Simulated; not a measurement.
Input file:

```yaml
crystal:
  lattice:
    - [4.0363945803, 0.0, 0.0]
    - [-2.0181972902, 3.4956202462, 0.0]
    - [0.0, 0.0, 4.4545393526]
  atoms:
    - { symbol: Sr, position: [0.0, 0.0, 0.0] }
    - { symbol: Ga, position: [0.33333333, 0.66666667, 0.5] }
    - { symbol: C, position: [0.66666667, 0.33333333, 0.5] }
basis:
  ecutwfc: 420
kpoints:
  mp_grid: { grid: [12, 12, 10] }
hamiltonian:
  xc: pbe
scf:
  occupations: { method: gaussian, width: 0.1 }
output:
  forces: true
  stress: true
  eigenvalues: true
```

Run as
```bash
dft run input.yaml --threads 1 --pin off --max-ram 1331MiB --backend cpu --events-out ev --progress --plain --runs-dir out
```

Computed with an electronic-structure code, DFT PBE, scalar-relativistic, plane waves, PAW.

Part of what the program printed, abridged (iterations and final results):

```
SCF iter   1: F=—  HF=-7576.760128 eV  |F-HF|=—  |Δ(HF+E_count)|=         —  Δρ=5.86e-3  dr2=6.17e-2  ethr=1.77e-3  ⟨swp⟩=6.3  Hψ=11815  notcnv=0
SCF iter   2: F=—  HF=-7576.749886 eV  |F-HF|=—  |Δ(HF+E_count)|=   1.02e-2  Δρ=3.13e-3  dr2=1.97e-2  ethr=2.29e-4  ⟨swp⟩=1.0  Hψ=2967  notcnv=0
SCF iter   3: F=—  HF=-7576.745415 eV  |F-HF|=—  |Δ(HF+E_count)|=   4.47e-3  Δρ=1.17e-3  dr2=2.70e-3  ethr=7.29e-5  ⟨swp⟩=1.9  Hψ=2197  notcnv=0
SCF iter   4: F=—  HF=-7576.744851 eV  |F-HF|=—  |Δ(HF+E_count)|=   5.64e-4  Δρ=7.03e-4  dr2=2.96e-4  ethr=9.98e-6  ⟨swp⟩=2.0  Hψ=3115  notcnv=0
SCF iter   5: F=—  HF=-7576.744604 eV  |F-HF|=—  |Δ(HF+E_count)|=   2.47e-4  Δρ=2.82e-4  dr2=5.68e-5  ethr=1.10e-6  ⟨swp⟩=2.0  Hψ=3111  notcnv=0
SCF iter   6: F=—  HF=-7576.744617 eV  |F-HF|=—  |Δ(HF+E_count)|=   1.28e-5  Δρ=1.16e-4  dr2=1.60e-5  ethr=2.10e-7  ⟨swp⟩=2.9  Hψ=3429  notcnv=0  defer=1
SCF iter   7: F=—  HF=-7576.744616 eV  |F-HF|=—  |Δ(HF+E_count)|=   1.20e-6  Δρ=4.20e-5  dr2=2.08e-6  ethr=5.92e-8  ⟨swp⟩=2.0  Hψ=2450  notcnv=0  defer=1
SCF iter   8: F=—  HF=-7576.744616 eV  |F-HF|=—  |Δ(HF+E_count)|=   1.27e-7  Δρ=9.21e-6  dr2=1.09e-7  ethr=7.72e-9  ⟨swp⟩=2.0  Hψ=2419  notcnv=0  defer=1
SCF iter   9: F=-7576.744616 eV  HF=-7576.744616 eV  |F-HF|=4.36e-10  |Δ(HF+E_count)|=   2.31e-8  Δρ=2.97e-6  dr2=8.18e-9  ethr=3.70e-10  ⟨swp⟩=5.3  Hψ=8724  notcnv=0
SCF 1 converged in 9 iterations: F = -7576.744616 eV  dr2 = 8.18e-9
SCF converged after 9 iterations
Free energy (F): -7576.744616 eV
Harris-Foulkes:  -7576.744616 eV  (|F-HF|=4.36e-10)
Internal energy: -7576.735413 eV  (E = F + TS)
E sigma→0 (E₀):  -7576.740015 eV
Entropy (-TS):   -0.009203 eV (-3.068 meV/atom)
Fermi energy:    8.447789 eV
--- Per-component energies (eV) ---
  E_band       = -135.977541
  E_kinetic    = 438.617258
  E_local      = -2767.089428  (includes V_loc(G=0)·N_el)
  E_nonlocal   = 652.069040
  E_hartree    = 1135.725543
  E_xc         = -287.498158
  E_vxc        = -275.616463  (∫ρ·V_xc dr)
  E_paw        = -4780.469167  (= ΣΔE_a)
  E_vpaw       = -455.407924  (= ΣTr[D̂ρ^β])
  E_aug_tail   = -0.000115  (compensation charges beyond the density's cutoff)
  E_ewald      = -1968.090387
  E_smearing   = -0.009203  (= −TS)
--- Forces (eV/Å), atoms counted from 1 ---
  atom   1  Sr     0.00000000     0.00000000     0.00000000
  atom   2  Ga     0.00000000     0.00000000     0.00000000
  atom   3  C      0.00000000     0.00000000     0.00000000
--- Stress (GPa, compression-positive) ---
      -11.480464       0.000000       0.000000
        0.000000     -11.480464       0.000000
        0.000000       0.000000      -1.157157
  P = ⅓ Tr σ = -8.0394 GPa (-80.394 kbar)
--- Band table (eV; the first three rows and the last of 114) ---
  k-point 0: bands = ["-26.8955", "-8.9946", "-8.8040", "-8.8040", "-6.4914", "-6.4260", "-6.4260", "-6.4223", "-6.4223", "-2.5701", "6.2041", "6.7981", "6.9304", "6.9304", "9.0826", "11.8157", "11.8157", "13.0871"]
  k-point 1: bands = ["-26.8951", "-9.0113", "-8.8033", "-8.8033", "-6.4903", "-6.4280", "-6.4280", "-6.4204", "-6.4204", "-2.5197", "5.9693", "6.8116", "6.9543", "6.9543", "9.3365", "11.6453", "11.6453", "12.9269"]
  k-point 2: bands = ["-26.8941", "-9.0544", "-8.8014", "-8.8014", "-6.4875", "-6.4308", "-6.4308", "-6.4180", "-6.4180", "-2.3847", "5.4478", "6.8802", "7.0186", "7.0186", "9.8709", "11.3202", "11.3202", "12.6528"]
  k-point 113: bands = ["-26.8674", "-9.0362", "-9.0059", "-9.0043", "-6.4536", "-6.4357", "-6.4290", "-6.4094", "-6.3917", "-0.9639", "1.9318", "5.1196", "6.9573", "7.7870", "11.4925", "11.7601", "12.8618", "13.8965"]
```

Self-consistency was reached.

Cost: the PBE single point behind this (3 atoms in its input) took 6.1 s of wall time on one thread (processor not recorded). The program was a development build.
